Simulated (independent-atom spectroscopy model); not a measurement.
Tb₂Ge₅Ir₃: calculated X-ray and electron spectroscopy data

Density 11.348 g/cm³ (from a DFT-relaxed cell); formula mass 1260 g/mol; mass fractions Tb 25.3 %, Ge 28.9 %, Ir 45.9 %.

**Electron-excited X-ray lines.** Simulated for a thin foil from relativistic binary-encounter-Bethe cross sections with tabulated yields, Coster-Kronig feeding and branching; no absorption or detector response. Only a fixed set of main lines is modelled (Kα, Kβ; from Sc Lℓ, Lη, Lα, Lβ1-4,6,15, Lγ1-3; from Gd Mα and Mβ, which are rough), and Siegbahn partners within 80 eV are merged at their weighted mean. Lines under 0.5 % are left out.

Conditions: 200 keV beam, spectrum up to 20 keV.

| energy (keV) | assignment | relative intensity |
| --- | --- | --- |
| 1.037 | Ge Lℓ | 4.9 |
| 1.068 | Ge Lη | 1.9 |
| 1.188 | Ge Lα1,2 | 100.0 |
| 1.219 | Ge Lβ1 | 42.3 |
| 1.239 | Tb Mα1,2 | 24.2 |
| 1.272 | Tb Mβ | 9.4 |
| 1.291 | Ge Lβ3,4 | 5.5 |
| 1.979 | Ir Mα1,2 | 95.4 |
| 2.052 | Ir Mβ | 37.0 |
| 5.546 | Tb Lℓ | 1.6 |
| 6.269 | Tb Lα1,2 | 38.0 |
| 6.940 | Tb Lβ4 | 3.3 |
| 6.977 | Tb Lβ1 | 16.9 |
| 7.097 | Tb Lβ3 | 4.6 |
| 7.367 | Tb Lβ2,15 | 6.4 |
| 8.041 | Ir Lℓ | 2.9 |
| 8.105 | Tb Lγ1 | 2.9 |
| 8.413 | Tb Lγ2,3 | 1.9 |
| 9.167 | Ir Lα1,2 | 59.8 |
| 9.650 | Ir Lη | 0.60 |
| 9.876 | Ge Kα1,2 | 84.0 |
| 10.510 | Ir Lβ4 | 3.8 |
| 10.525 | Ir Lβ6 | 0.71 |
| 10.708 | Ir Lβ1 | 22.4 |
| 10.868 | Ir Lβ3 | 4.5 |
| 10.919 | Ir Lβ2,15 | 10.9 |
| 10.980 | Ge Kβ1,3 | 12.0 |
| 12.513 | Ir Lγ1 | 4.3 |
| 12.841 | Ir Lγ2 | 0.95 |
| 12.924 | Ir Lγ3 | 1.2 |

**Photon attenuation.** Calculated by the mixture rule from the Elam, Ravel and Sieber tables (narrow beam).

```csv
hν (keV),μ/ρ (cm²/g),half-value layer (mm),photo (%),coherent (%),incoherent (%)
17.48,81.48,0.00750,97.6,2.3,0.1
20,57.34,0.0107,97.1,2.8,0.1
30,19.63,0.0311,94.7,4.8,0.5
50,5.060,0.121,89.2,8.7,2.1
59.54,5.703,0.107,92.3,5.8,1.9
88.6,4.379,0.139,93.6,3.9,2.5
109,2.575,0.237,91.2,4.7,4.2
140.5,1.363,0.448,86.8,5.7,7.6
184,0.7133,0.856,79.6,6.6,13.7
356,0.1924,3.17,50.9,7.3,41.8
```

**Photoelectron survey.** Peak areas are calculated for a homogeneous solid (computed cross sections, dipole angular factors, TPP-2M paths, tabulated binding energies of the elements, no chemical shifts). The TPP-2M gap parameter is set to 0, which shortens the paths if the solid is an insulator. At this photon energy non-dipole terms are ignored and TPP-2M is extrapolated. Listed are full shells bound by more than 14 eV, with kinetic energy above 150 eV and area above 1 % of the strongest (a doublet is listed only if both partners pass the cuts on binding and kinetic energy, and then whole if its stronger partner passes 1 %); Auger lines and the 2s levels of N, O and F are left out, and shallow levels are bands in real solids.

Conditions: photon energy 2984.3 eV, 54.7° between source and analyser.

```
binding energy (eV)  assignment  relative intensity
               22.6    Tb 5p3/2                 1.5
               28.7    Tb 5p1/2                0.79
               29.2    Ge 3d5/2                 1.7
               29.8    Ge 3d3/2                 1.2
               48.0    Ir 5p3/2                 4.4
               60.8    Ir 4f7/2                10.7
               63.0    Ir 5p1/2                 2.2
               63.8    Ir 4f5/2                 8.5
               95.2       Ir 5s                 2.1
              120.8    Ge 3p3/2                 9.9
              124.9    Ge 3p1/2                 5.3
              150.5       Tb 4d                18.9
              180.1       Ge 3s                 7.6
              284.1    Tb 4p3/2                10.4
              296.3    Ir 4d5/2                34.1
              311.9    Ir 4d3/2                24.4
              322.4    Tb 4p1/2                 5.3
              396.0       Tb 4s                 4.3
              495.8    Ir 4p3/2                23.3
              577.8    Ir 4p1/2                10.7
              691.1       Ir 4s                 8.3
             1217.0    Ge 2p3/2                59.4
             1241.1    Tb 3d5/2                48.4
             1248.1    Ge 2p1/2                31.1
             1276.9    Tb 3d3/2                34.0
             1414.6       Ge 2s                29.8
             1611.0    Tb 3p3/2                27.5
             1768.0    Tb 3p1/2                12.2
             1968.0       Tb 3s                 7.6
             2040.0    Ir 3d5/2               100.0
             2116.0    Ir 3d3/2                67.1
```
